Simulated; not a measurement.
AgI (CsCl type, space group No. 221) at seven volumes, LDA in a plane-wave PAW code, scaled uniformly. One row is withheld.

| V (Å³/atom) | P (GPa) |
|---|---|
| 22.760 | 5.84 |
| 23.510 | 3.41 |
| 24.260 | 1.55 |
| 25.011 | 0.00 |
| 25.761 | ? |
| 26.511 | -2.56 |
| 27.262 | -3.55 |

Question: Fit the shown pressures and predict the withheld one.

Answer: P = (3/2)B₀(x^(7/2) − x^(5/2))[1 + (3/4)(B′ − 4)(x − 1)] with x = (V₀/V)^(2/3). Least squares on the six rows gives V₀ = 24.979 Å³/atom, B₀ = 49.8 GPa, B′ = 4.81. At V = 25.761, x = 0.9797 and P = -1.43 GPa. The run itself gave -1.37 GPa.

Space group Pm-3m (CsCl type). The workflow started from a Materials Project entry (that database holds measured and hypothetical structures alike); the Crystallography Open Database copy checked does not list it. It is not the phase usual at ambient conditions (space group No. 186, 216). The cell was relaxed with LDA under the symmetry of its start. At this level the phase is mechanically unstable. No spin polarisation was allowed. Scalar-relativistic: spin–orbit coupling is off unless named, which matters more the heavier the elements.

Potentials: the earlier of the program's two PAW sets. The files were generated under PBE; for other functionals the program regenerates the frozen cores, and for LDA and PBEsol the local potential too.
